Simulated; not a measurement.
## Property card for ZrO2

ZrO2:
Space group P4₂/nmc, origin choice 1 (No. 137); a = b = 3.588 Å, c = 5.201 Å, α = β = γ = 90.00°

```json
[
 {"atom": "Zr", "site": "2a", "symmetry": "-4m2", "x": "0.0000", "y": "0.0000", "z": "0.0000"},
 {"atom": "O", "site": "4d", "symmetry": "2mm.", "x": "0.5000", "y": "0.0000", "z": "0.1980"}
]
```

Space group P4_2/nmc (No. 137); conventional cell a = b = 3.5883 Å, c = 5.2008 Å, α = β = γ = 90.00°.

Method: DFT-HSE06 with PAW potentials. The cell and atoms are relaxed at this level. Other levels are named where they apply.

### Cell and energy

| Property | Result |
|---|---|
| Volume per atom | 11.16 Å³ |
| Density | 6.11 g/cm³ |

### Electronic structure

| Property | Result |
|---|---|
| Band gap | 5.74 eV (indirect) |
| Valence-band maximum | on the M–Γ line, 55 % of the way from M |
| Conduction-band minimum | at Γ |
| Smallest direct gap on the standard path | 5.84 eV |
| Gap with spin–orbit coupling | 5.74 eV (at the special points and the edges found without it) |

### Mechanics

| Item | Result |
|---|---|
| Bulk modulus (Birch–Murnaghan fit) | 178 GPa |
| Pressure derivative B′ | 6.2 |

### Charges

| Property | Value |
|---|---|
| Bader charges | Zr +2.75, O -1.37 e |

This is a known high-temperature phase of the composition, computed here at zero pressure and temperature. The cell was relaxed with HSE06 under the symmetry of its start; whether a distortion lowers the energy is not shown. No spin polarisation was allowed. The hybrid was solved on a coarse mesh, the path and, where they were found, the r²SCAN edge points; its band edges are the extreme levels among these. Scalar-relativistic: spin–orbit coupling is off unless named, which matters more the heavier the elements.

Potentials: the earlier of the program's two PAW sets. The files were generated under PBE; for other functionals the program regenerates the frozen cores, and for LDA and PBEsol the local potential too.
